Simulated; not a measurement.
Na₃Bi:
```yaml
crystal:
  lattice:
    - [5.41336, 0.00000, 0.00000]
    - [-2.70668, 4.68810, 0.00000]
    - [0.00000, 0.00000, 9.63387]
  atoms:
    - { symbol: Na, position: [0.33333, 0.66667, 0.91739] }
    - { symbol: Na, position: [0.66667, 0.33333, 0.08261] }
    - { symbol: Na, position: [0.66667, 0.33333, 0.41739] }
    - { symbol: Na, position: [0.33333, 0.66667, 0.58261] }
    - { symbol: Na, position: [0.00000, 0.00000, 0.25000] }
    - { symbol: Na, position: [0.00000, 0.00000, 0.75000] }
    - { symbol: Bi, position: [0.66667, 0.33333, 0.75000] }
    - { symbol: Bi, position: [0.33333, 0.66667, 0.25000] }
```

Relaxed with PBEsol. Special points in fractions of this cell's reciprocal vectors: Γ (0.000, 0.000, 0.000); M (0.500, 0.000, 0.000); K (0.333, 0.333, 0.000); A (0.000, 0.000, 0.500); L (0.500, 0.000, 0.500); H (0.333, 0.333, 0.500).

### Question
List the band energies nearest the Fermi level at these points for PBEsol in a plane-wave PAW code.

### Answer
In eV from the Fermi level; about four levels below and three above (degenerate sets whole), none deeper than 8.9 eV; points with the same levels are listed once.

```
k                          below                above
-  -----------------------------  -------------------
Γ        -0.27 -0.27 -0.09 -0.09  1.31 3.44 3.58 3.58
M        -1.42 -0.86 -0.83 -0.43       1.57 1.64 1.72
K  -1.80 -1.80 -1.34 -1.05 -1.05  1.19 3.31 3.38 3.38
A        -0.18 -0.18 -0.18 -0.18  1.12 1.12 3.37 3.37
L        -0.85 -0.85 -0.65 -0.65  1.12 1.12 2.66 2.66
H        -1.72 -1.72 -0.62 -0.62  1.99 1.99 2.18 2.18
```

Space group P6_3/mmc. The workflow started from a Materials Project entry (that database holds measured and hypothetical structures alike); the Crystallography Open Database files this formula in space group No. 194, but the cells were not matched. Its standing as an ambient phase is unchecked. The cell was relaxed with PBEsol under the symmetry of its start; whether a distortion lowers the energy is not shown. The Fermi level comes from a 9×9×5 mesh with 0.1 eV Gaussian smearing and can be off by about 0.1 eV in this semimetal, as much as the depth of the top filled levels at Γ; the spacings between levels don't depend on it. Spin–orbit coupling is left out wherever it is not named.

Potentials: the later of the program's two PAW sets.
